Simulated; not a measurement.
Values for one crystal, relaxed and computed with r²SCAN (plane waves, PAW); other levels are named.

```yaml
volume_per_atom: 18.18 Å³
electronic_character: metallic (no gap)
Formation energy from the elements (no fitted shifts): -0.42 eV/atom
Density of states at the Fermi level: 0.20 states/eV per atom (mean over ±0.08 eV)
```

**Question.** Which of these materials gives this?
(A) EuZn2Si2, I4/mmm (Eu on 2a, Zn on 4d, Si on 4e)
(B) CeCo2Ge2, I4/mmm (Ce on 2a, Co on 4d, Ge on 4e)
(C) CaCu2Si2, I4/mmm (Ca on 2a, Si on 4e, Cu on 4d)
(D) TiSi, rock salt

**Answer.** A, EuZn2Si2, I4/mmm (Eu on 2a, Zn on 4d, Si on 4e)

The first step of the workflow began from a Materials Project structure, measured or hypothetical; the Crystallography Open Database copy checked does not list it. Whether it is the stable phase at ambient conditions was not checked. Symmetry was held in the r²SCAN relaxation; whether a distortion lowers the energy is not shown. The final state is ferromagnetic, the only order run, not a proven ground state. The cell computed holds one magnetic atom, so no antiferromagnetic order was within reach. The 4f shell is in the valence, and the state reached may lie above the lowest one. Other orbital occupations within this spin state were not tried. No Hubbard U is applied. The references are the lowest solids computed at this level, not always the standard phases. Scalar-relativistic: spin–orbit coupling is off unless named, which matters more the heavier the elements.

Potentials: the later of the program's two PAW sets.
